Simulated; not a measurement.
A run. Input:

Input:
```yaml
crystal:
  lattice:
    - [3.5105867821, 0.0, 0.0]
    - [-1.7552933911, 3.0402573355, 0.0]
    - [0.0, 0.0, 5.6271231992]
  atoms:
    - { symbol: Tb, position: [0.3333333333, 0.6666666667, 0.5], spin: 6.02 }
    - { symbol: Tb, position: [0.6666666667, 0.3333333333, 0.0], spin: -6.02 }
kpoints:
  mp_grid: { grid: [13, 13, 7] }
basis: { xc_grid: 2 }
hamiltonian:
  xc: pbe
  dispersion: d3bj
  pseudopotentials: { kind: paw }
magnetization: { spin_polarized: true }
scf:
  occupations: { method: gaussian, width: 0.1 }
relax:
  f_tol: 0.002
  max_steps: 60
  cell: { stress_tol: 0.008 }
output: { eigenvalues: true, populations: true }
```

Output (shortened):

```
Tb: projections on atomic orbitals take those of the free atom [Kr 4d10] 4f9 5s2 5p6 5d0 6s2, of charge +0.00 (hamiltonian.pseudopotentials.projection_atoms) …
Pseudopotential: Tb, paw, valence charge 19
Functional definition: PBE
Crystal: 2 atoms, lattice volume = 60.059 Å³
Basis set: ecut = 420 eV, 1165 PW (Γ), exchange–correlation on 48×48×80 points (8 copies of the dense FFT grid, shifted against one another)
Bands: 31, of which v1, the nominal top of the filled ones, is band 19 counted from 1 (18 counted from 0)
Symmetry: 12 space group operations
Space group: P-6m2 (ITA 187), of the structure as read, at distance tolerance 3.9e-5 Å
k-points: 84 of 1183 (time reversal used)
Starting moments: Σ|m| = 12.04 μB on 2 of 2 sites
Starting magnetic order: antiferromagnet; an inversion exchanges its spin sublattices: spin-degenerate at every k-point
Mixer restart at iter 1: flushing history
spin=Collinear: Kerker preconditioning applied to the charge; magnetization (m = ρ↑ − ρ↓) channel mixes plain (no charge-response kernel on spin).
SCF 1 converged in 14 iterations: F = -19888.143789 eV  dr2 = 6.46e-8
relax step   1: F+E_penalty+E_count = -19888.14378902 eV  Δ(F+E_penalty+E_count) = +0.000e0 eV  max|allowed force component| = 2.313e-17 eV/Å  Δτ_max = 0.0000 Å  P = -0.015 GPa  Ω = 60.059 Å³  (14 SCF iters, dr2 threshold 1.00e-7 eV, accepted)
Crystal: 2 atoms, lattice volume = 60.037 Å³
Starting moments: Σ|m| = 12.04 μB on 2 of 2 sites; this step starts from the density that it was given
spin=Collinear: Kerker preconditioning applied to the charge; magnetization (m = ρ↑ − ρ↓) channel mixes plain (no charge-response kernel on spin).
SCF 2 converged in 11 iterations: F = -19888.143804 eV  dr2 = 2.49e-11
relax step   2: F+E_penalty+E_count = -19888.14380428 eV  Δ(F+E_penalty+E_count) = -1.526e-5 eV  max|allowed force component| = 1.850e-17 eV/Å  Δτ_max = 0.0000 Å  P = -0.003 GPa  Ω = 60.037 Å³  energy of the carried Pulay correction = +7.559e-6 eV  (11 SCF …
Crystal: 2 atoms, lattice volume = 60.037 Å³
spin=Collinear: Kerker preconditioning applied to the charge; magnetization (m = ρ↑ − ρ↓) channel mixes plain (no charge-response kernel on spin).
SCF 3 converged in 8 iterations: F = -19888.143799 eV  dr2 = 3.32e-13
relax step   3: F+E_penalty+E_count = -19888.14379876 eV  Δ(F+E_penalty+E_count) = +5.517e-6 eV  max|allowed force component| = 1.850e-17 eV/Å  Δτ_max = 0.0000 Å  P = -0.003 GPa  Ω = 60.037 Å³  stress off target by 7.50e-3 GPa  SCF on the basis re-selected at …
the relaxation's final electronic state is not compared with the one that a single-point calculation of its input finds at the relaxed geometry …
SCF converged after 8 iterations
Stability not checked: this state was not tested for a lower state beside it, because too few of the mixer's solves of this state at the end of the SCF gave a …
Magnetization: 0.0000 μB (19.0000 up, 19.0000 down)
Absolute magnetization: 12.1185 μB (∫|ρ↑−ρ↓|, with the PAW one-centre terms)
Spin contamination: 5.8934 ħ² per cell (⟨S²⟩ above its minimum at these occupations)
Per-site moments (μB) at R_I (Å): [(5.97730409162166, 1.4305365881535312), (-5.977303953163915, 1.4305365881535312)]
Free energy (F): -19888.143799 eV
Harris-Foulkes:  -19888.143799 eV  (|F-HF|=7.28e-12)
Internal energy: -19888.093807 eV  (E = F + TS)
E sigma→0 (E₀):  -19888.118803 eV
Entropy (-TS):   -0.049992 eV (-24.996 meV/atom)
Fermi energy:    13.283130 eV
--- Per-component energies (eV) ---
  E_band       = 1.141305
  E_kinetic    = 709.117996
  E_local      = -5505.984241  (includes V_loc(G=0)·N_el)
  E_nonlocal   = 1326.910626
  E_hartree    = 2223.102321
  E_xc         = -379.566708
  E_vxc        = -411.381796  (∫ρ·V_xc dr)
  E_paw        = -13430.369144  (= ΣΔE_a)
  E_vpaw       = -563.725870  (= ΣTr[D̂ρ^β])
  E_aug_tail   = -0.000010  (compensation charges beyond the density's cutoff)
  E_ewald      = -4830.547239
  E_disp       = -0.757407  (pairwise vdW)
  E_smearing   = -0.049992  (= −TS)
  E_closure    = 0.000000  (closes the sum)
  Σ components = -19888.143799   (vs F -19888.143799, Δ=0.00e0)
--- Forces (eV/Å), atoms counted from 1 ---
  atom   1  Tb     0.00000000     0.00000000     0.00000000
  atom   2  Tb     0.00000000     0.00000000     0.00000000
  max |Σ_I F_I| component: 1.85e-17 eV/Å
--- Stress (GPa, compression-positive) ---
       -0.007500       0.000000       0.000000
        0.000000      -0.007500       0.000000
        0.000000       0.000000       0.005921
  P = ⅓ Tr σ = -0.0030 GPa (-0.030 kbar)
--- Band table (eV; the first three rows and the last of 168) ---
  k-point 0 ↑: bands = ["-32.7463", "-30.1491", "-9.5652", "-9.0675", "-9.0675", "-7.4488", "-7.1246", "-7.1246", "8.4484", "9.0627", "9.0627", "9.1208", "9.1208", "9.2247", "9.4671", "9.6147", "11.2422", "13.1326", "13.1462", "13.5476", "13.5476", "13.9560", …
  k-point 1 ↑: bands = ["-32.7462", "-30.1494", "-9.5473", "-9.0671", "-9.0671", "-7.4754", "-7.1251", "-7.1251", "8.6082", "9.0633", "9.0633", "9.1209", "9.1209", "9.2247", "9.4680", "9.6122", "11.1947", "13.1154", "13.1436", "13.5522", "13.5522", "13.9639", …
  k-point 2 ↑: bands = ["-32.7459", "-30.1499", "-9.5056", "-9.0663", "-9.0663", "-7.5369", "-7.1263", "-7.1263", "9.0569", "9.0647", "9.0647", "9.1209", "9.1209", "9.2247", "9.4701", "9.6065", "10.9747", "13.0650", "13.1377", "13.5629", "13.5629", "13.9807", …
  k-point 83 ↓: bands = ["-32.6899", "-30.0821", "-9.5734", "-9.4679", "-9.3924", "-7.6723", "-7.5641", "-7.4081", "9.0620", "9.0658", "9.0797", "9.0819", "9.0850", "9.6216", "9.6740", "12.5559", "12.6489", "12.9837", "13.1687", "13.2840", "13.4187", …
--- Relaxed structure (2 steps of the walk, 2 accepted, 1 SCFs on fresh bases) ---
  F+E_penalty+E_count = -19888.14379876 eV   max|allowed force component| = 1.850e-17 eV/Å   (the final SCF, on the basis selected at the relaxed cell)
  cell:  # Å, volume = 60.0368 Å³
    - [3.509330072379601, 2.8857257330371165e-11, 0.0]
    - [-1.7546650362147913, 3.039168992930988, 0.0]
    - [0.0, 0.0, 5.629090856607586]
  atoms:
    - { symbol: Tb, position: [0.33333333333333326, 0.6666666666666666, 0.5] }
    - { symbol: Tb, position: [0.6666666666666666, 0.33333333333333326, 0.0] }
--- Löwdin populations: 2 sites ---
  site symbol       q [e]    m [muB]
     0     Tb     18.9653     6.0234
     1     Tb     18.9653    -6.0234
  spilling = 0.001826 (of n_electrons = 38.000000)
```

Cost: about 4 core-minutes (a rough figure) on shared cores.

Space group P6_3/mmc (hcp (Mg type)). Symmetry was held in the PBE+D3(BJ) relaxation, as lowered by the spin order. The runs shown start from the moments given; the last run of the workflow is antiferromagnetic, chosen from 2 collinear starts compared on coarse meshes (ties went to the first, and starts can fall back to one state), not a proven ground state. Textbook magnetic order: helical, then ferromagnetic on cooling. The 4f shell is in the valence, and the state reached may lie above the lowest one. No Hubbard U is applied. The pairwise dispersion correction was not fitted to metals. Point labels and valley counts follow the cell and symmetry of the run, lower than the named group. Spin–orbit coupling is left out wherever it is not named.

Potentials: the later of the program's two PAW sets.

The program is a plane-wave DFT code.
